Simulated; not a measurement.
**Si$_{2}$Ru: what symmetry allows forces and stress to be**

```yaml
crystal:
  lattice:
    - [2.90133, 0.00642, 0.00000]
    - [0.00642, 2.74129, 0.00000]
    - [0.00000, 0.00000, 4.97839]
  atoms:
    - { symbol: Si, position: [0.50000, 0.50000, 0.72161] }
    - { symbol: Si, position: [0.50000, 0.50000, 0.28583] }
    - { symbol: Ru, position: [0.00000, 0.00000, 0.99256] }
```

Method: DFT PBEsol, scalar-relativistic, plane waves, PAW.

Plane waves to 420 eV, a k mesh through Γ of 12×14×8 on the computed 3-atom cell and Gaussian smearing (0.10 eV); no spin polarisation.

This distorted cell has space group P2, with 2 operations.

Q: Without a calculation: in which directions can each atom feel a force?

A: A force must be left unchanged by every operation that keeps its atom in place, so it lies in the space that those operations leave fixed. Atoms that the group maps onto each other feel forces of one size.
```json
{"atom": "Si1", "site symmetry": "2", "operations at the site": "2", "equivalent to atom": "1", "allowed force (Cartesian)": "along (0.00, 0.00, 1.00)"}
{"atom": "Si2", "site symmetry": "2", "operations at the site": "2", "equivalent to atom": "2", "allowed force (Cartesian)": "along (0.00, 0.00, 1.00)"}
{"atom": "Ru3", "site symmetry": "2", "operations at the site": "2", "equivalent to atom": "3", "allowed force (Cartesian)": "along (0.00, 0.00, 1.00)"}
```

That leaves 3 independent force components of 9, tied by 1 condition that the forces sum to zero, so 2 remain. A relaxation in this cell that keeps the symmetry moves the atoms in these directions alone.

Q: And the stress tensor?

A: It must be invariant under the point group, which leaves 4 independent components: yz, xz vanish.

Q: Do the computed values obey this?

A: Yes. Forces (eV/Å):
```
Si1  0.000  0.000  0.349
Si2  0.000  0.000 -1.188
Ru3  0.000  0.000  0.839
```

Stress (GPa, compression positive, xx yy zz yz xz xy): 2.78 20.17 29.86 0.00 0.00 -0.62. The program imposes the same operations on density, forces and stress, so this confirms the analysis and is no independent test of the calculation.

Run time: the PBEsol single point behind this (3 atoms in its input) took 39 s of wall time on one thread (processor not recorded). Command: `dft run input.yaml --threads 1 --pin off --max-ram 1331MiB --backend cpu --events-out ev --progress --plain --runs-dir out`. The program was a development build.
